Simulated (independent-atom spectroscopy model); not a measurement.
# X-ray reflectivity of WO₃ / WS₂ / TiO₂ / Fe / GaAs

Calculated: specular X-ray reflectivity by Parratt recursion with Névot-Croce roughness and Henke factors; no beam divergence or background; θ is the grazing angle of incidence, not 2θ. Photon energy 8047.8 eV; layers from the top.

| layer | density (g/cm³) | thickness (nm) | roughness of its top (nm) |
| --- | --- | --- | --- |
| WO₃ | 6.68 | 32.2 | 0.9 |
| WS₂ | 6.78 | 46.6 | 0.47 |
| TiO₂ | 3.71 | 8.61 | 0.19 |
| Fe | 7.31 | 30 | 0.1 |
| GaAs | 5.32 | substrate | 0.92 |

```
θ (°)  log₁₀ R
 0.06    -0.01
 0.07    -0.01
 0.08    -0.01
 0.09    -0.02
  0.1    -0.02
 0.11    -0.02
 0.12    -0.02
 0.13    -0.02
 0.14    -0.03
 0.15    -0.03
 0.16    -0.03
 0.17    -0.03
 0.18    -0.04
 0.19    -0.04
  0.2    -0.04
 0.21    -0.05
 0.22    -0.05
 0.23    -0.05
 0.24    -0.06
 0.25    -0.06
 0.26    -0.07
 0.27    -0.08
 0.28    -0.09
 0.29    -0.10
  0.3    -0.11
 0.31    -0.13
 0.32    -0.17
 0.33    -0.24
 0.34    -0.39
 0.35    -0.55
 0.36    -0.70
 0.37    -0.74
 0.38    -1.04
 0.39    -0.94
  0.4    -1.18
 0.41    -1.34
 0.42    -1.08
 0.43    -1.34
 0.44    -1.61
 0.45    -1.30
```

The reflectivity stays below one half from 0.34° on. Away from its ends the grid shows 3 minima deeper than 0.02 in log₁₀ R, and log₁₀ R is -1.3 at 0.45°. Above the critical angle this step would barely resolve the fastest fringes.
